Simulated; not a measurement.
**Calculated with an electronic-structure code: BaAsPbF, settings compared**

The input file (plane waves):

```yaml
crystal:
  lattice:
    - [4.590096, 0.0, 0.0]
    - [0.0, 4.590096, 0.0]
    - [0.0, 0.0, 10.438253]
  atoms:
    - { symbol: Ba, position: [0.25, 0.25, 0.33343] }
    - { symbol: Ba, position: [0.75, 0.75, 0.66657] }
    - { symbol: Pb, position: [0.25, 0.75, 0.0] }
    - { symbol: Pb, position: [0.75, 0.25, 0.0] }
    - { symbol: As, position: [0.75, 0.75, 0.1444] }
    - { symbol: As, position: [0.25, 0.25, 0.8556] }
    - { symbol: F, position: [0.25, 0.75, 0.5] }
    - { symbol: F, position: [0.75, 0.25, 0.5] }
  symmetry: { tolerance: 0.0003 }
kpoints:
  mp_grid: { grid: [4, 4, 2], shift: [0, 0, 0] }
magnetization:
  spin_polarized: false
scf:
  occupations: { method: fermi_dirac }
hamiltonian:
  pseudopotentials: { kind: paw }
  xc: pbe
basis:
  ecutwfc: 420
output:
  forces: true
  stress: true
  eigenvalues: true
relax:
  max_steps: 40
  cell: {}
```

Run with:

```bash
dft run input.yaml --threads 1 --pin off --max-ram 2560MiB --backend cpu --events-out ev --progress --plain --runs-dir out
```

Origin of the cell: a known structure type with other elements, at an estimated volume, so it need not be a known compound.

The smearing width isn't typed, so it takes its default of 0.1 eV.

Output of this run (shortened):

```
SCF iter   1: F=—  HF=-47046.442377 eV  Δρ=3.54e-3  dr2=3.37e-2  defer=3
SCF iter   2: F=—  HF=-47046.447918 eV  Δρ=4.65e-3  dr2=3.54e-2  defer=3
SCF iter   3: F=—  HF=-47046.442669 eV  Δρ=3.23e-3  dr2=1.45e-2  defer=3
SCF iter   4: F=—  HF=-47046.439411 eV  Δρ=8.47e-4  dr2=1.44e-3  defer=2
SCF iter   5: F=—  HF=-47046.439089 eV  Δρ=2.54e-4  dr2=1.19e-4  defer=2
SCF iter   6: F=—  HF=-47046.439071 eV  Δρ=4.10e-5  dr2=4.29e-6  defer=2
SCF iter   7: F=—  HF=-47046.439253 eV  Δρ=6.20e-6  dr2=1.16e-7  defer=2
SCF iter   8: F=-47046.439253 eV  HF=-47046.439253 eV  Δρ=2.56e-6  dr2=1.74e-8
relax step   1: F+E_penalty+E_count = -47046.439253 eV  Δ(F+E_penalty+E_count) = +0.000e0 eV  max|allowed force component| = 3.274e0 eV/Å  Δτ_max = 0.0000 Å  P = +6.442 GPa  Ω = 219.923 Å³  ( […]
relax step   2: F+E_penalty+E_count = -47047.858885 eV  Δ(F+E_penalty+E_count) = -1.420e0 eV  max|allowed force component| = 1.623e0 eV/Å  Δτ_max = 0.1985 Å  P = +1.735 GPa  Ω = 228.951 Å³  e […]
relax step   3: F+E_penalty+E_count = -47048.485888 eV  Δ(F+E_penalty+E_count) = -6.270e-1 eV  max|allowed force component| = 6.487e-1 eV/Å  Δτ_max = 0.1938 Å  P = +0.703 GPa  Ω = 227.346 Å³ […]
relax step   4: F+E_penalty+E_count = -47048.612435 eV  Δ(F+E_penalty+E_count) = -1.265e-1 eV  max|allowed force component| = 2.181e-1 eV/Å  Δτ_max = 0.1696 Å  P = +1.183 GPa  Ω = 218.144 Å³ […]
relax step   5: F+E_penalty+E_count = -47048.651388 eV  Δ(F+E_penalty+E_count) = -3.895e-2 eV  max|allowed force component| = 1.739e-2 eV/Å  Δτ_max = 0.0533 Å  P = +0.507 GPa  Ω = 221.613 Å³ […]
relax step   6: F+E_penalty+E_count = -47048.664938 eV  Δ(F+E_penalty+E_count) = -1.355e-2 eV  max|allowed force component| = 1.477e-2 eV/Å  Δτ_max = 0.0197 Å  P = +0.009 GPa  Ω = 223.493 Å³ […]
relax step   7: F+E_penalty+E_count = -47048.666510 eV  Δ(F+E_penalty+E_count) = -1.572e-3 eV  max|allowed force component| = 7.944e-3 eV/Å  Δτ_max = 0.0052 Å  P = -0.034 GPa  Ω = 223.383 Å³ […]
relax step   8: F+E_penalty+E_count = -47048.666735 eV  Δ(F+E_penalty+E_count) = -2.246e-4 eV  max|allowed force component| = 2.981e-3 eV/Å  Δτ_max = 0.0011 Å  P = +0.012 GPa  Ω = 223.149 Å³ […]
relax step   9: F+E_penalty+E_count = -47048.678712 eV  Δ(F+E_penalty+E_count) = -1.198e-2 eV  max|allowed force component| = 3.639e-3 eV/Å  Δτ_max = 0.0000 Å  P = +0.094 GPa  Ω = 223.149 Å³  stress off target by 1.60e-1 GPa […]
relax step  10: F+E_penalty+E_count = -47048.679550 eV  Δ(F+E_penalty+E_count) = -8.376e-4 eV  max|allowed force component| = 4.522e-4 eV/Å  Δτ_max = 0.0051 Å  P = +0.012 GPa  Ω = 223.335 Å³ […]
relax step  11: F+E_penalty+E_count = -47048.679805 eV  Δ(F+E_penalty+E_count) = -2.556e-4 eV  max|allowed force component| = 4.465e-4 eV/Å  Δτ_max = 0.0000 Å  P = +0.012 GPa  Ω = 223.335 Å³  stress off target by 2.38e-2 GPa […]
SCF 11 converged in 6 iterations: F = -47048.679805 eV  dr2 = 9.87e-12
basis re-selected at this cell: Δ(F+E_penalty+E_count) = -2.556e-4 eV, ΔP = +0.001 GPa vs the last step (what re-selecting the basis moved, of the pressure what is left beyond the Pulay corre […]
SCF converged after 6 iterations
Free energy (F): -47048.679805 eV
Harris-Foulkes:  -47048.679805 eV  (|F-HF|=2.18e-11)
Internal energy: -47048.628642 eV  (E = F + TS)
E sigma→0 (E₀):  -47048.654224 eV
Entropy (-TS):   -0.051163 eV (-6.395 meV/atom)
Fermi energy:    8.682670 eV
--- Per-component energies (eV) ---
  E_band       = -778.947872
  E_kinetic    = 1531.519065
  E_local      = -8406.541079  (includes V_loc(G=0)·N_el)
  E_nonlocal   = -383.255097
  E_hartree    = 3891.535691
  E_xc         = -1098.125032
  E_vxc        = -901.799198  (∫ρ·V_xc dr)
  E_paw        = -35329.528506  (= ΣΔE_a)
  E_vpaw       = -401.947144  (= ΣTr[D̂ρ^β])
  E_aug_tail   = 0.004224  (compensation charges beyond the density's cutoff)
  E_ewald      = -7254.237909
  E_smearing   = -0.051163  (= −TS)
  Σ components = -47048.679805   (vs F -47048.679805, Δ=0.00e0)
--- Forces (eV/Å), atoms counted from 1 ---
  atom   1  Ba    -0.000000    -0.000000     0.000408
  atom   2  Ba     0.000000     0.000000    -0.000408
  atom   3  Pb    -0.000000     0.000000     0.000000
  atom   4  Pb     0.000000    -0.000000    -0.000000
  atom   5  As    -0.000000    -0.000000     0.000446
  atom   6  As     0.000000     0.000000    -0.000446
  atom   7  F      0.000000    -0.000000    -0.000000
  atom   8  F     -0.000000     0.000000     0.000000
  max |Σ_I F_I| component: 0.0 eV/Å
--- Stress (GPa, compression-positive) ---
        0.023809       0.000000       0.000000
        0.000000       0.023809      -0.000000
        0.000000      -0.000000      -0.010804
  P = ⅓ Tr σ = 0.0123 GPa (0.123 kbar)
--- Relaxed structure (9 steps of the walk, 9 accepted, 2 SCFs on fresh bases) ---
  F+E_penalty+E_count = -47048.679805 eV   max|allowed force component| = 4.465e-4 eV/Å   (the final SCF, on the basis selected at the relaxed cell)
  cell:  # Å, volume = 223.3354 Å³
    - [4.796819, 0.0, 0.0]
    - [0.0, 4.796819, 0.0]
    - [0.0, 0.0, 9.706238]
  atoms:
    - { symbol: Ba, position: [0.25, 0.25, 0.368484] }
    - { symbol: Ba, position: [0.750000, 0.750000, 0.631516] }
    - { symbol: Pb, position: [0.25, 0.750000, -2.440e-19] }
    - { symbol: Pb, position: [0.750000, 0.25, -2.440e-19] }
    - { symbol: As, position: [0.750000, 0.750000, 0.198577] }
    - { symbol: As, position: [0.25, 0.25, 0.801423] }
    - { symbol: F, position: [0.25, 0.750000, 0.5] }
    - { symbol: F, position: [0.750000, 0.25, 0.5] }
```

The same input was run again with these changes:

1. `basis.ecutwfc` 420 → "700 eV"; `hamiltonian.xc` pbe → revpbe; `basis.ecutrho_ratio` default → 9
2. `scf.convergence.dr2_threshold` default → 1.0e-11; `scf.eigensolver.kind` default → davidson; `basis.precision` default → f64
3. `crystal.symmetry` { tolerance: 0.0003 } → { detect: false }; `scf.convergence.dr2_threshold` default → 1.0e-05; `kpoints.mp_grid.grid` [4, 4, 2] → [2, 2, 1]
4. `hamiltonian.xc` pbe → PBE-sol; `scf.max_iter` default → 60

| run | end | SCF iterations | volume (Å³/atom) | max force component (eV/Å) | moment (μB) | ΔE(σ→0) (meV/atom) |
| --- | --- | --- | --- | --- | --- | --- |
| base | converged | 81 | 27.92 | 0.000 | – | 0 |
| 1 | converged | 55 | 29.03 | 0.006 | – | – |
| 2 | converged | 127 | 27.92 | 0.001 | – | 0.00 |
| 3 | converged | 122 | 27.83 | 0.002 | – | -91.76 |
| 4 | input refused | 0 | – | – | – | – |

Energies are compared only where functional, datasets, charge and starting cell are the same.

Not properties of the system: run 3 (too coarse or loose: `scf.convergence.dr2_threshold` = 1.0e-05, `kpoints.mp_grid.grid` = [2, 2, 1]).

Caveats of the base run: no spin, though holes on the anions or broken bonds may carry moments; no spin-orbit coupling, though heavy elements are present; the k mesh is coarse if the cell is a metal; the relaxation held the start's symmetry, so the end may be a saddle point.

Run 1: forces of this functional can be a tenth off on datasets made under PBE.
Run 3: the SCF threshold is loose for forces; the program displaced the start to leave a saddle point.

The base run took 2.4 min on 1 thread of Arm Neoverse V1, with other jobs on the host, peak memory 0.56 GiB, from the program's own first density.
